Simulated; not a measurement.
## Data sheet: BeCo (DFT)

BeCo:
```xyz
2
Lattice="2.5661 0.0000 0.0000 0.0000 2.5661 0.0000 0.0000 0.0000 2.5661" Properties=species:S:1:pos:R:3 pbc="T T T"
Be     0.0000     0.0000     0.0000
Co     1.2830     1.2830     1.2830
```
The run is spin-polarised; directions of the spins, atom by atom: 0 ↓.

Space group Pm-3m (No. 221), CsCl type; conventional cell a = 2.566 Å, b = 2.566 Å, c = 2.566 Å, α = 90.00°, β = 90.00°, γ = 90.00°.

Method: the unnamed program at the PBEsol level (PAW). The cell and atoms are relaxed at this level. Other levels are named where they apply.

**Cell and energy**

```json
{
  "volume_per_atom": "8.45 Å³",
  "density": "6.68 g/cm³",
  "Formation energy from the elements (no fitted shifts)": "-0.32 eV/atom"
}
```

**Electronic structure**

```json
{
  "electronic_character": "metallic (no gap)",
  "Density of states at the Fermi level": "0.88 states/eV per atom (mean over ±0.08 eV)"
}
```

**Magnetism**

```json
{
 "magnetic_order": "ferromagnetic",
 "net_moment": "0.20 μB per atom"
}
```

**Mechanics**

```json
{
 "Bulk modulus (Birch–Murnaghan fit)": "214 GPa",
 "Pressure derivative B′": "4.1",
 "mechanical_stability": "stable (all eigenvalues of C positive)",
 "hill_bulk_and_shear_moduli": "212 and 131 GPa",
 "Young's modulus": "325 GPa",
 "Poisson's ratio": "0.24",
 "debye_temperature_from_the_elastic_constants": "717 K"
}
```

The workflow started from a Materials Project entry (that database holds measured and hypothetical structures alike); the Crystallography Open Database files this formula in space group No. 221, but the cells were not matched. Its standing as an ambient phase is unchecked. The PBEsol relaxation kept the symmetry of its start; its stability against distortions is not shown here. The final state is ferromagnetic, the only order run, not a proven ground state. The cell computed holds one magnetic atom, so no antiferromagnetic order was within reach. As this level gives no gap, shear constants depend on the k-mesh and smearing (Fermi–Dirac, 0.1 eV here). The references are the lowest solids computed at this level, not always the standard phases.

Potentials: the later of the program's two PAW sets.
